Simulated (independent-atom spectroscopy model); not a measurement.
# X-ray reflectivity of TiSi₂ / Al₂O₃ / Si

Model calculation of the specular X-ray reflectivity by Parratt recursion with Névot-Croce roughness and Henke factors; no beam divergence or background; θ is the grazing angle of incidence, not 2θ. Photon energy 17479.3 eV; layers from the top.

```tsv
layer	density (g/cm³)	thickness (nm)	roughness of its top (nm)
TiSi₂	3.43	38.2	0.61
Al₂O₃	3.53	5.4	0.45
Si	2.33	substrate	0.36
```

(θ (°), log₁₀ R): (0.060, -0.01), (0.070, -0.01), (0.080, -0.01), (0.090, -0.01), (0.100, -0.01), (0.110, -0.02), (0.120, -0.07), (0.130, -1.10), (0.140, -0.67), (0.150, -1.48), (0.160, -1.30), (0.170, -1.24), (0.180, -1.87), (0.190, -1.99), (0.200, -1.64), (0.210, -1.84), (0.220, -2.55), (0.230, -2.31), (0.240, -2.04), (0.250, -2.23), (0.260, -2.87), (0.270, -2.74), (0.280, -2.41), (0.290, -2.50), (0.300, -3.02), (0.310, -3.20), (0.320, -2.78), (0.330, -2.76), (0.340, -3.12), (0.350, -3.56), (0.360, -3.17), (0.370, -3.02), (0.380, -3.23), (0.390, -3.75), (0.400, -3.57), (0.410, -3.29), (0.420, -3.36), (0.430, -3.81), (0.440, -4.00), (0.450, -3.58), (0.460, -3.51), (0.470, -3.80), (0.480, -4.39), (0.490, -3.98), (0.500, -3.70), (0.510, -3.80), (0.520, -4.33), (0.530, -4.58), (0.540, -4.00), (0.550, -3.89)

The reflectivity stays below one half from 0.13° on. Away from its ends the grid shows 11 minima deeper than 0.02 in log₁₀ R, and log₁₀ R is -3.9 at 0.55°.
